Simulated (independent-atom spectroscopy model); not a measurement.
## Nd₂Ge₆Pd: electron backscattering and penetration

Material: Nd₂Ge₆Pd, density 7.128 g/cm³ (from a DFT-relaxed cell). Monte Carlo simulation with 6000 electron tracks, free-atom Dirac elastic cross sections and the Joy-Luo stopping power; no straggling, secondaries or channelling.

Beam tilt 0° from the normal.

| beam (keV) | backscatter coefficient | mean exit energy / beam energy | depth holding 99 % of tracks (nm) | median deposition depth (nm) | radius holding 90 % of exits (nm) |
| --- | --- | --- | --- | --- | --- |
| 3 | 0.35 | 0.71 | 73 | 21 | 35 |
| 10 | 0.36 | 0.72 | 440 | 130 | 230 |
| 20 | 0.37 | 0.72 | 1300 | 400 | 730 |

Run: 1.2 s of CPU time on 1 thread of Intel(R) Xeon(R) Processor @ 2.60GHz (shared host), peak memory 0.87 GiB.
